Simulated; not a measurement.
GdN:
```yaml
crystal:
  lattice:
    - [0.00000, 2.46134, 2.46134]
    - [2.46134, 0.00000, 2.46134]
    - [2.46134, 2.46134, 0.00000]
  atoms:
    - { symbol: N, position: [0.00000, 0.00000, 0.00000], spin: -0.1 }
    - { symbol: Gd, position: [0.50000, 0.50000, 0.50000], spin: 7.1 }
```

Relaxed with PBEsol.

Problem. Which orbitals make up the states near the Fermi level in plane-wave PAW PBEsol?

Solution. Within 0.5 eV of the Fermi level: N 2p 55 %, Gd 5d 34 %, Gd 4f 9 %. Projections are on Löwdin-orthogonalised atomic valence shells; empty p or d shells of many metals are not among them.

Problem. Tabulate the density of states.

Solution. States/eV per cell of 2 atoms, in 0.25 eV bins, energy from the Fermi level.

```csv
E (eV),total,Gd 4f,N 2p,Gd 5d
-7.85,0.00,0.00,0.00,0.00
-7.60,0.00,0.00,0.00,0.00
-7.35,0.00,0.00,0.00,0.00
-7.10,0.00,0.00,0.00,0.00
-6.85,0.00,0.00,0.00,0.00
-6.60,0.00,0.00,0.00,0.00
-6.35,0.00,0.00,0.00,0.00
-6.10,0.00,0.00,0.00,0.00
-5.85,0.00,0.00,0.00,0.00
-5.60,0.00,0.00,0.00,0.00
-5.35,0.00,0.00,0.00,0.00
-5.10,0.00,0.00,0.00,0.00
-4.85,0.00,0.00,0.00,0.00
-4.60,0.05,0.00,0.02,0.02
-4.35,0.21,0.01,0.10,0.08
-4.10,0.60,0.08,0.27,0.18
-3.85,1.30,0.37,0.52,0.27
-3.60,1.98,0.91,0.65,0.28
-3.35,5.76,4.43,0.91,0.30
-3.10,20.45,19.35,0.67,0.30
-2.85,2.07,1.04,0.63,0.27
-2.60,2.12,0.50,1.05,0.45
-2.35,2.65,0.34,1.55,0.66
-2.10,2.76,0.30,1.68,0.66
-1.85,3.12,0.26,1.98,0.73
-1.60,3.57,0.24,2.31,0.82
-1.35,2.68,0.22,1.77,0.55
-1.10,1.37,0.16,0.91,0.25
-0.85,0.56,0.06,0.34,0.14
-0.60,0.41,0.04,0.28,0.08
-0.35,0.24,0.02,0.17,0.03
-0.10,0.10,0.01,0.07,0.02
0.15,0.12,0.01,0.05,0.06
0.40,0.17,0.01,0.04,0.12
0.65,0.26,0.03,0.05,0.18
0.90,0.36,0.07,0.05,0.23
1.15,0.53,0.16,0.06,0.30
1.40,1.03,0.54,0.07,0.40
1.65,1.98,1.45,0.07,0.42
1.90,6.81,6.37,0.06,0.31
2.15,14.02,13.50,0.10,0.36
2.40,3.86,3.28,0.17,0.39
2.65,1.21,0.71,0.16,0.32
2.90,0.87,0.33,0.14,0.37
3.15,0.82,0.21,0.14,0.45
3.40,0.85,0.15,0.15,0.52
3.65,0.86,0.12,0.14,0.55
3.90,0.89,0.10,0.15,0.59
4.15,0.96,0.08,0.16,0.64
4.40,1.01,0.07,0.16,0.67
4.65,1.08,0.05,0.18,0.73
4.90,1.21,0.04,0.20,0.84
```

Space group Fm-3m (rock salt). The PBEsol relaxation kept the symmetry of its start. Spin order of the final state: ferromagnetic, chosen from 3 collinear starts compared on coarse meshes (ties went to the first, and starts can fall back to one state), not a proven ground state. Caveat: open 4f shells can settle in a state that is not the lowest. No Hubbard U is applied. A small band overlap can be real or an error of a semilocal functional. Spin–orbit coupling is left out wherever it is not named.

Potentials: the later of the program's two PAW sets.
